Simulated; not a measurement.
Each is relaxed and computed with PBEsol (plane waves, PAW). Which is the only metal?
A) ZnCdTe2, R3m (Zn on 3a, Cd on 3a, Te on 3a, Te on 3a)
B) BaCd2Ge2, I4/mmm (Ge on 4e, Cd on 4d, Ba on 2a)
C) GeSe2, I-42d (Ge on 4a, Se on 8d)
D) BaZrS3, Pnma (Ba on 4c, Zr on 4a, S on 4c, S on 8d)

B, BaCd2Ge2, I4/mmm (Ge on 4e, Cd on 4d, Ba on 2a). BaCd2Ge2: metal; GeSe2: gap 1.34 eV (indirect); BaZrS3: gap 0.92 eV (direct); ZnCdTe2: gap 0.71 eV (direct). Standing as an ambient phase not checked: BaCd2Ge2, I4/mmm (Ge on 4e, Cd on 4d, Ba on 2a); GeSe2, I-42d (Ge on 4a, Se on 8d); ZnCdTe2, R3m (Zn on 3a, Cd on 3a, Te on 3a, Te on 3a). All cells were relaxed under the symmetry of their starts (and spin orders); stability against distortions was not tested throughout. Rows with no word on spin ran without spin polarisation. Spin–orbit coupling is left out wherever it is not named.

Potentials: the later of the program's two PAW sets.
